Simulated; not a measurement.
## Levels of theory on AcP (zincblende start)

The compound was started in one structure type and brought to zero pressure at each level (plane-wave PAW code unnamed, Gaussian smearing of 0.05 eV, scalar-relativistic unless SOC, spin–orbit coupling, is named).

The start came from a table of structure types; no claim is made that the compound takes it.

The cell at PBEsol (neighbours within 15 % of each site's shortest distance, so a longer bond may be listed from one end only): The structure is cubic, space group F-43m (No. 216). The conventional cell has a = 6.787 Å, b = 6.787 Å, c = 6.787 Å, α = 90.00°, β = 90.00°, γ = 90.00°. Ac (site symmetry -43m) has 4 P at 2.94 Å as nearest neighbours. Around P (site symmetry -43m) lie 4 Ac at 2.94 Å.

| level | cutoff (eV) | k-mesh | final group | a (Å) | V (Å³/atom) | gap (eV) | B0 (GPa) | E_f (eV/atom) |
| --- | --- | --- | --- | --- | --- | --- | --- | --- |
| PBEsol | 600 | 6×6×6 | F-43m | 6.787 | 39.07 | 1.19 | 45 | -0.97 |
| r²SCAN | 600 | 6×6×6 | F-43m | 6.876 | 40.64 | 1.67 | 44 | -1.29 |

Problem. Estimate the row for PBE (600 eV, 10×10×10 mesh).

Solution. final group F-43m, a (Å) 6.866, V (Å³/atom) 40.45, gap (eV) 1.31, B0 (GPa) 42, E_f (eV/atom) -1.08.

Volumes against PBE: PBEsol −3.4 %, r²SCAN +0.4 %. PBEsol < PBE is the usual order of volumes: a stronger gradient correction lowers the energy of inhomogeneous, expanded densities and so lengthens the bonds (here 1.2 % in length from PBEsol to PBE, a third of the change in volume). Of these two, the larger cell is the softer: stretching the PBEsol crystal to the PBE volume along its own (Murnaghan) curve would take its modulus to B0 (V0/V)^B0′ = 45 × (39.07/40.45)^3.6 = 40 GPa, against 42 GPa found, so volume alone would soften it more than is found. r²SCAN widens the gap by 0.36 eV over PBE, as meta-GGAs in the generalised Kohn–Sham scheme often do. The formation energy spans 0.32 eV/atom over the functionals (r²SCAN lowest, PBEsol highest); the spread holds the functional's effect on the elements as well as on the compound.

The heavy elements are treated without spin–orbit coupling. The PAW datasets were made for PBE. The gaps are differences of one-electron levels. E_f is the formation energy from the elements run alike, at 0 K, without zero-point energy or dispersion between the molecules, chains or layers of the solid elements; it is good to about 0.01 eV/atom as a calculation.

All runs used the PAW datasets of the set soft_2.

Wall-clock times with 2 atoms in the input, where recorded: PBEsol single point (5 runs), 1.2 to 4.5 s each on 4 threads of Intel Xeon Platinum 8559C (Emerald Rapids); r2SCAN single point (6 runs), 4.3 to 24 s each on 2 threads of Arm Neoverse V2; PBE single point (8 runs), 6.1 to 47 s each on 2 threads (processor not recorded). The times give a sense of scale, and aren't a controlled comparison. Some hosts were shared, so the times are rough. The program was a development build.
